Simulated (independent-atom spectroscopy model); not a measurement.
Simulated survey. Each area is atoms × Dirac-Hartree-Slater cross section × dipole angular factor (unpolarised light) × TPP-2M mean free path, with flat transmission and tabulated elemental binding energies, so there are no chemical shifts. The TPP-2M gap parameter is set to 0, which shortens the paths if the solid is an insulator. At this photon energy non-dipole terms are ignored and TPP-2M is extrapolated. Listed are full shells bound by more than 14 eV, with kinetic energy above 150 eV and area above 1 % of the strongest (a doublet is listed only if both partners pass the cuts on binding and kinetic energy, and then whole if its stronger partner passes 1 %); Auger lines and the 2s levels of N, O and F are left out, and shallow levels are bands in real solids. Conditions: photon energy 5414.7 eV, 54.7° between source and analyser; density 6.65 g/cm³.

Task: Every element of the compound shows at least one peak. Which elements are present, and in what ratio?

```
binding energy (eV)  relative intensity
               16.8                 3.8
               19.3                 2.2
               34.3                 2.7
               48.9                 3.3
               50.6                 2.3
               66.2                 4.9
               68.0                 2.6
              102.5                11.7
              105.3                 8.5
              110.8                 7.5
              123.0                13.6
              186.0                 5.5
              196.0                24.4
              205.8                13.6
              274.7                14.0
              619.3                19.2
              630.8                13.7
              836.0                58.0
              852.7                34.5
              853.0                41.7
              870.0                18.4
              875.0                40.2
              931.0                22.1
             1008.6                44.3
             1072.0                21.3
             1128.0               100.0
             1209.0                54.5
             1362.0                48.0
             4557.0                77.0
             4852.0                31.7
             5188.0                10.5
```

In this model the signal per atom, relative to the largest, is 0.650 for the peak at 1128.0, 1.00 for the peak at 4557.0, 0.287 for the peak at 1008.6.

Result: La₂Ni₂I. Assignments: 16.8 La 5p3/2, 19.3 La 5p1/2, 34.3 La 5s, 48.9 I 4d5/2, 50.6 I 4d3/2, 66.2 Ni 3p3/2, 68.0 Ni 3p1/2, 102.5 La 4d5/2, 105.3 La 4d3/2, 110.8 Ni 3s, 123.0 I 4p, 186.0 I 4s, 196.0 La 4p3/2, 205.8 La 4p1/2, 274.7 La 4s, 619.3 I 3d5/2, 630.8 I 3d3/2, 836.0 La 3d5/2, 852.7 Ni 2p3/2, 853.0 La 3d3/2, 870.0 Ni 2p1/2, 875.0 I 3p3/2, 931.0 I 3p1/2, 1008.6 Ni 2s, 1072.0 I 3s, 1128.0 La 3p3/2, 1209.0 La 3p1/2, 1362.0 La 3s, 4557.0 I 2p3/2, 4852.0 I 2p1/2, 5188.0 I 2s. Intensity over signal per atom gives La 100.0/0.650 ≈ 150, I 77.0/1.00 ≈ 77, Ni 44.3/0.287 ≈ 150, in the ratio 2 : 1 : 2.
